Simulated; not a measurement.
ZrO₂:
```xyz
6
Lattice="-2.0068 2.0068 5.3482 2.0068 -2.0068 5.3482 2.0068 2.0068 -5.3482" Properties=species:S:1:pos:R:3 pbc="T T T"
Zr     0.0000     0.0000     0.0000
Zr     0.0000     2.0068     2.6741
O      0.0000     0.0000     8.5425
O      0.0000     2.0068     0.5202
O      0.0000     2.0068     4.8280
O      0.0000     0.0000     2.1539
```

Relaxed with r²SCAN.

Give charges and volumes of the independent atoms from Bader basins, r²SCAN (plane waves, PAW).



```csv
atom,Bader charge (e),Bader volume (Å³)
Zr1,+2.69,10.5
O3,-1.35,16.3
```

Space group I4_1/amd (anatase). The first step of the workflow began from a Materials Project structure, measured or hypothetical; the Crystallography Open Database copy checked does not list it. It is not the phase usual at ambient conditions (space group No. 14). The cell was relaxed with r²SCAN under the symmetry of its start; its stability against distortions is not shown here. No spin polarisation was allowed.

Potentials: the later of the program's two PAW sets.
